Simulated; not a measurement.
Data:

TiO2:
```
CELL_PARAMETERS angstrom
     -1.89958     1.89958     4.84907
      1.89958    -1.89958     4.84907
      1.89958     1.89958    -4.84907
ATOMIC_POSITIONS crystal
  Ti 0.50000 0.50000 0.00000
  Ti 0.25000 0.75000 0.50000
  O  0.29352 0.29352 0.00000
  O  0.04352 0.54352 0.50000
  O  0.45648 0.95648 0.50000
  O  0.70648 0.70648 0.00000
```

This is the PBE-relaxed structure.

### Question
All from PBE in a plane-wave PAW code, unless another level is named. Predict the smallest direct gap on the standard path.

### Answer
2.43 eV.

### Question
Give the band gap.

### Answer
2.12 eV (indirect).

### Question
Next, the formation energy from the elements (no fitted shifts)?

### Answer
-3.03 eV/atom.

### Question
Predict the weight of the conduction-edge state by species (Voronoi cells).

### Answer
Ti 84 %, O 16 %.

### Question
Next, the conduction-band minimum?

### Answer
at Γ.

### Question
Next, the valence-band maximum?

### Answer
on the Γ–X line, 86 % of the way from Γ.

Space group I4_1/amd (anatase). The PBE relaxation kept the symmetry of its start. The run is not spin-polarised. The references are the lowest solids computed at this level, not always the standard phases (solids in place of the gases).

Potentials: the later of the program's two PAW sets.
